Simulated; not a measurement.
FeCo (CsCl type, space group No. 221), r²SCAN (plane waves, PAW), all energies at zero smearing, with the estimated change up to a 700 eV cutoff added, with one set of potentials and settings (totals compare only within such a set). Cell of 2 atoms (1 Fe, 1 Co): -9617.885 eV.

```json
[
 {"element": "Fe", "reference phase": "Im-3m, 1 atoms in the cell, spin-polarised", "E (eV/atom)": "-4485.8927"},
 {"element": "Co", "reference phase": "Fm-3m, 1 atoms in the cell, spin-polarised", "E (eV/atom)": "-5131.5563"}
]
```

Formation energy per atom, worked out: (-9617.885 − 1×(-4485.8927) − 1×(-5131.5563))/2 = -0.218 eV/atom (-21 kJ per mol of atoms), at 0 K, without zero-point energy or fitted corrections.

Space group Pm-3m (CsCl type). Symmetry was held in the r²SCAN relaxation. The final state is ferromagnetic, chosen from 5 collinear starts compared on coarse meshes (ties went to the first, and starts can fall back to one state), not a proven ground state. Textbook magnetic order: ferromagnetic. Other orbital occupations within this spin state were not tried. The references are the lowest solids computed at this level, not always the standard phases.

Potentials: the earlier of the program's two PAW sets.
